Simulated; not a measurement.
BiIO in space group P4/nmm (No. 129; Bi on 2c, O on 2a, I on 2c), PBE (plane waves, PAW). The conduction-band minimum lies at Γ, with 1 equivalent valley. Second derivatives d²E/dk² of the lowest band at one valley (eV·Å²), along Cartesian directions:

```
direction  d²E/dk²
---------  -------
[100]        42.44
[010]        42.44
[001]       0.5105
[110]        42.45
[101]        21.50
[011]        21.50
```

**Question.** Find the principal effective masses, the density-of-states mass and the conductivity mass.

**Answer.** Off-diagonal terms follow from H_xy = H[110] − (H_xx + H_yy)/2, and m*/mₑ = 7.620 eV·Å² over each eigenvalue: 0.18, 0.18, 15. One valley's DOS mass (m₁m₂m₃)^(1/3) = 0.78, conductivity mass 3/(Σ 1/mᵢ) = 0.27 mₑ.

**Question.** What effective density of states Nc follows at 300 K for parabolic valleys?

**Answer.** Nc = 2.509e19 × 1 × (0.78)^(3/2) ≈ 1.7e19 cm⁻³.

The workflow started from an entry of the Crystallography Open Database (COD, 295 K). Its standing as an ambient phase is unchecked. The PBE relaxation kept the symmetry of its start; whether a distortion lowers the energy is not shown. The volume lies over 15 % above that of the usual cell of this phase: another minimum, or an error of the functional. A crystal of weakly bound layers computed without a dispersion correction: the cell and the soft elastic constants depend strongly on that. Spin–orbit coupling is left out wherever it is not named.

Potentials: the later of the program's two PAW sets.

Edges and masses are those of Kohn–Sham bands, whose gap is no quasiparticle gap.
